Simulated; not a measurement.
K2O:
```yaml
crystal:
  lattice:
    - [0.00000, 3.23904, 3.23904]
    - [3.23904, 0.00000, 3.23904]
    - [3.23904, 3.23904, 0.00000]
  atoms:
    - { symbol: K, position: [0.25000, 0.25000, 0.25000] }
    - { symbol: K, position: [0.75000, 0.75000, 0.75000] }
    - { symbol: O, position: [0.00000, 0.00000, 0.00000] }
```

Relaxed with PBE.

Q: Give the Bader charges and basin volumes of the independent atoms, DFT-PBE with PAW potentials.

A: 

```
atom  Bader charge (e)  Bader volume (Å³)
----  ----------------  -----------------
K1               +0.74               21.8
O3               -1.48               23.8
```

Space group Fm-3m (anti-fluorite). Symmetry was held in the PBE relaxation.

Potentials: the later of the program's two PAW sets.
